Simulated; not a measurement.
Input and command of a calculation (plane waves; scalar-relativistic PAW potentials unless the input names others):

```yaml
crystal:
  lattice:
    - [4.3214327188, 0.0, 0.0]
    - [0.0, 4.4453947277, 0.0]
    - [0.0, 0.0, 25.2374508587]
  atoms:
    - { symbol: Ga, position: [0.0, 0.5, 0.336801052] }
    - { symbol: Eu, position: [0.5, 0.0, 0.38623117], spin: 7.51 }
    - { symbol: Ga, position: [0.0, 0.5, 0.4356612878] }
    - { symbol: Ga, position: [0.5, 0.5, 0.4861178031] }
    - { symbol: Eu, position: [0.0, 0.0, 0.5372432564], spin: 7.52 }
    - { symbol: Ga, position: [0.5, 0.5, 0.5862948818] }
    - { symbol: C, position: [0.5, 0.5, 0.6603948173], spin: 2.0 }
basis:
  ecutwfc: 420
kpoints:
  mp_grid: { grid: [7, 7, 1] }
hamiltonian:
  xc: pbe
scf:
  occupations: { method: gaussian, width: 0.1 }
  lower_state_search: "off"
  mixing: { algorithm: anderson, beta: 0.001, ndim: 1 }
  max_iter: 60
output:
  forces: true
  eigenvalues: true
magnetization:
  spin_polarized: true
efield:
  axis: 3
  dipole_correction: true
  ramp_width: 0.04
```

```bash
dft run input.yaml --threads 4 --pin off --max-ram 10240MiB --backend cpu --events-out ev --progress --plain --runs-dir out
```

Abridged log:
```
Basis set: ecut = 420 eV, 9505 PW (Γ), exchange–correlation on 60×60×360 points (8 copies of the dense FFT grid, shifted against one another)
Bands: 65, of which v1, the nominal top of the filled ones, is band 45 counted from 1 (44 counted from 0)
Symmetry: 4 space group operations
k-points: 16 of 49
SCF iter   1: F=—  HF=-32908.365688 eV  |F-HF|=—  |Δ(HF+E_count)|=         —  Δρ=1.26e-1 (↑1.26e-1 ↓9.40e-2)  dr2=1.66e1  dr2_m=5.30e1  M=16.950 μB ∫|m|=17.110 μB  β_m=0.00  ethr=3.10e-3  p=0.000 e·Å  D=8.46e-8 V/Å  ΔV_dip= 0.00 eV  dr2_dipole=4.44e0  V_vac-E_F(+/−)=6.46/6.46 eV  ⟨swp⟩=7.2  Hψ=9046  notcnv=0
efield: sawtooth ramp at fractional position 0.9786 (placed from the atoms, in the widest stretch of the axis that holds none; the zero of the levels goes with the place), width 0.0400; the density the first Hamiltonian is built on has a dipole p = 0.000 e·Å; the dipole correction subtracts the counter field D = 8.46e-8 V/Å, which shifts the + side's vacuum level by  0.00 eV against the − side's; the planar-averaged density in the ramp window peaks in size at 2.2e-6 e/Å³
spin=Collinear: LDOS preconditioning applied to the charge; magnetization (m = ρ↑ − ρ↓) channel mixes plain (no charge-response kernel on spin).
SCF iter   2: F=—  HF=-32908.370636 eV  |F-HF|=—  |Δ(HF+E_count)|=   4.95e-3  Δρ=1.26e-1 (↑1.26e-1 ↓9.39e-2)  dr2=1.65e1  dr2_m=5.29e1  M=16.949 μB ∫|m|=17.110 μB  β_m=0.00  ethr=3.10e-3  p= 0.000 e·Å  D=-4.58e-5 V/Å  ΔV_dip=0.00 eV  dr2_dipole=4.43e0  V_vac-E_F(+/−)=6.46/6.46 eV  ⟨swp⟩=1.0  Hψ=2400  notcnv=0
SCF iter   3: F=—  HF=-32908.373395 eV  |F-HF|=—  |Δ(HF+E_count)|=   2.76e-3  Δρ=1.26e-1 (↑1.26e-1 ↓9.38e-2)  dr2=1.65e1  dr2_m=5.27e1  M=16.948 μB ∫|m|=17.109 μB  β_m=0.00  ethr=3.10e-3  p= 0.000 e·Å  D=-9.17e-5 V/Å  ΔV_dip=0.00 eV  dr2_dipole=4.43e0  V_vac-E_F(+/−)=6.46/6.46 eV  ⟨swp⟩=1.0  Hψ=1895  notcnv=0
SCF iter   4: F=—  HF=-32908.375985 eV  |F-HF|=—  |Δ(HF+E_count)|=   2.59e-3  Δρ=1.25e-1 (↑1.25e-1 ↓9.37e-2)  dr2=1.65e1  dr2_m=5.26e1  M=16.947 μB ∫|m|=17.108 μB  β_m=0.00  ethr=3.10e-3  p= 0.000 e·Å  D=-1.38e-4 V/Å  ΔV_dip=0.00 eV  dr2_dipole=4.43e0  V_vac-E_F(+/−)=6.46/6.46 eV  ⟨swp⟩=1.0  Hψ=1895  notcnv=0
SCF iter   5: F=—  HF=-32908.378547 eV  |F-HF|=—  |Δ(HF+E_count)|=   2.56e-3  Δρ=1.25e-1 (↑1.25e-1 ↓9.37e-2)  dr2=1.65e1  dr2_m=5.25e1  M=16.946 μB ∫|m|=17.107 μB  β_m=0.00  ethr=3.10e-3  p= 0.000 e·Å  D=-1.83e-4 V/Å  ΔV_dip=0.00 eV  dr2_dipole=4.43e0  V_vac-E_F(+/−)=6.46/6.46 eV  ⟨swp⟩=1.0  Hψ=1895  notcnv=0
SCF iter   6: F=—  HF=-32908.381106 eV  |F-HF|=—  |Δ(HF+E_count)|=   2.56e-3  Δρ=1.25e-1 (↑1.25e-1 ↓9.36e-2)  dr2=1.64e1  dr2_m=5.24e1  M=16.945 μB ∫|m|=17.106 μB  β_m=0.00  ethr=3.10e-3  p=-0.001 e·Å  D=-2.29e-4 V/Å  ΔV_dip=0.01 eV  dr2_dipole=4.43e0  V_vac-E_F(+/−)=6.46/6.46 eV  ⟨swp⟩=1.0  Hψ=1895  notcnv=0
SCF iter   7: F=—  HF=-32908.383675 eV  |F-HF|=—  |Δ(HF+E_count)|=   2.57e-3  Δρ=1.25e-1 (↑1.25e-1 ↓9.35e-2)  dr2=1.64e1  dr2_m=5.23e1  M=16.944 μB ∫|m|=17.105 μB  β_m=0.00  ethr=3.10e-3  p=-0.001 e·Å  D=-2.75e-4 V/Å  ΔV_dip=0.01 eV  dr2_dipole=4.43e0  V_vac-E_F(+/−)=6.46/6.45 eV  ⟨swp⟩=1.0  Hψ=1895  notcnv=0
SCF iter   8: F=—  HF=-32908.386247 eV  |F-HF|=—  |Δ(HF+E_count)|=   2.57e-3  Δρ=1.25e-1 (↑1.25e-1 ↓9.34e-2)  dr2=1.64e1  dr2_m=5.22e1  M=16.943 μB ∫|m|=17.104 μB  β_m=0.00  ethr=3.10e-3  p=-0.001 e·Å  D=-3.21e-4 V/Å  ΔV_dip=0.01 eV  dr2_dipole=4.43e0  V_vac-E_F(+/−)=6.46/6.45 eV  ⟨swp⟩=1.0  Hψ=1895  notcnv=0
   ...
SCF iter  53: F=—  HF=-32908.255885 eV  |F-HF|=—  |Δ(HF+E_count)|=   1.23e-2  Δρ=1.12e-1 (↑1.12e-1 ↓8.35e-2)  dr2=1.53e1  dr2_m=4.17e1  M=16.849 μB ∫|m|=17.018 μB  β_m=0.00  ethr=3.10e-3  p=-0.006 e·Å  D=-2.33e-3 V/Å  ΔV_dip=0.06 eV  dr2_dipole=4.52e0  V_vac-E_F(+/−)=6.46/6.40 eV  ⟨swp⟩=1.0  Hψ=1907  notcnv=0
SCF iter  54: F=—  HF=-32908.243174 eV  |F-HF|=—  |Δ(HF+E_count)|=   1.27e-2  Δρ=1.11e-1 (↑1.11e-1 ↓8.31e-2)  dr2=1.53e1  dr2_m=4.13e1  M=16.846 μB ∫|m|=17.015 μB  β_m=0.00  ethr=3.10e-3  p=-0.006 e·Å  D=-2.37e-3 V/Å  ΔV_dip=0.06 eV  dr2_dipole=4.53e0  V_vac-E_F(+/−)=6.46/6.40 eV  ⟨swp⟩=1.0  Hψ=1892  notcnv=0
SCF iter  55: F=—  HF=-32908.230098 eV  |F-HF|=—  |Δ(HF+E_count)|=   1.31e-2  Δρ=1.11e-1 (↑1.11e-1 ↓8.28e-2)  dr2=1.53e1  dr2_m=4.10e1  M=16.843 μB ∫|m|=17.012 μB  β_m=0.00  ethr=3.10e-3  p=-0.006 e·Å  D=-2.42e-3 V/Å  ΔV_dip=0.06 eV  dr2_dipole=4.53e0  V_vac-E_F(+/−)=6.46/6.40 eV  ⟨swp⟩=1.0  Hψ=1892  notcnv=0
SCF iter  56: F=—  HF=-32908.216657 eV  |F-HF|=—  |Δ(HF+E_count)|=   1.34e-2  Δρ=1.10e-1 (↑1.10e-1 ↓8.25e-2)  dr2=1.53e1  dr2_m=4.07e1  M=16.840 μB ∫|m|=17.010 μB  β_m=0.00  ethr=3.10e-3  p=-0.007 e·Å  D=-2.46e-3 V/Å  ΔV_dip=0.06 eV  dr2_dipole=4.54e0  V_vac-E_F(+/−)=6.46/6.40 eV  ⟨swp⟩=1.0  Hψ=1892  notcnv=0
SCF iter  57: F=—  HF=-32908.202846 eV  |F-HF|=—  |Δ(HF+E_count)|=   1.38e-2  Δρ=1.10e-1 (↑1.10e-1 ↓8.21e-2)  dr2=1.53e1  dr2_m=4.04e1  M=16.836 μB ∫|m|=17.007 μB  β_m=0.00  ethr=3.10e-3  p=-0.007 e·Å  D=-2.50e-3 V/Å  ΔV_dip=0.06 eV  dr2_dipole=4.54e0  V_vac-E_F(+/−)=6.46/6.40 eV  ⟨swp⟩=1.0  Hψ=1892  notcnv=0
SCF iter  58: F=—  HF=-32908.188635 eV  |F-HF|=—  |Δ(HF+E_count)|=   1.42e-2  Δρ=1.10e-1 (↑1.10e-1 ↓8.18e-2)  dr2=1.52e1  dr2_m=4.01e1  M=16.833 μB ∫|m|=17.004 μB  β_m=0.00  ethr=3.10e-3  p=-0.007 e·Å  D=-2.55e-3 V/Å  ΔV_dip=0.06 eV  dr2_dipole=4.54e0  V_vac-E_F(+/−)=6.46/6.40 eV  ⟨swp⟩=8.8  Hψ=11746  notcnv=0
SCF iter  59: F=—  HF=-32908.174094 eV  |F-HF|=—  |Δ(HF+E_count)|=   1.45e-2  Δρ=1.09e-1 (↑1.09e-1 ↓8.15e-2)  dr2=1.52e1  dr2_m=3.98e1  M=16.830 μB ∫|m|=17.001 μB  β_m=0.00  ethr=3.10e-3  p=-0.007 e·Å  D=-2.59e-3 V/Å  ΔV_dip=0.07 eV  dr2_dipole=4.55e0  V_vac-E_F(+/−)=6.46/6.40 eV  ⟨swp⟩=4.0  Hψ=10600  notcnv=0
SCF iter  60: F=—  HF=-32908.159193 eV  |F-HF|=—  |Δ(HF+E_count)|=   1.49e-2  Δρ=1.09e-1 (↑1.09e-1 ↓8.11e-2)  dr2=1.52e1  dr2_m=3.95e1  M=16.827 μB ∫|m|=16.999 μB  β_m=0.00  ethr=3.10e-3  p=-0.007 e·Å  D=-2.63e-3 V/Å  ΔV_dip=0.07 eV  dr2_dipole=4.55e0  V_vac-E_F(+/−)=6.46/6.40 eV  ⟨swp⟩=4.2  Hψ=10626  notcnv=0
Error: did not converge after 60 iterations: onsite_residual = 5.75e1 (threshold 1.00e-7), under the density mixer `anderson`; raise `scf.max_iter`, which need not help a stalled SCF, or adjust the mixing (`scf.mixing`) or, under a smearing, its width (`scf.occupations.width`, in either direction: another width is another result); this SCF holds its density and magnetisation to the symmetry operations that it keeps, and cannot end on a state that breaks one of them: if the state sought breaks one, re-run with `crystal.symmetry.detect: false`, without `crystal.symmetry.time_reversal: true`, on  ...
```

Question: What is wrong with this input?

Answer: The fault is mixing far too weak (scf.mixing: left out → {"algorithm": "anderson", "beta": 0.001, "ndim": 1}). The run stopped without converging. A reference run of the same geometry without this change converged with largest force 0.356 eV/Å, no gap on the mesh.

It took 87 s on 4 threads of Arm Neoverse V1 (shared host), peak memory 1.4 GiB.
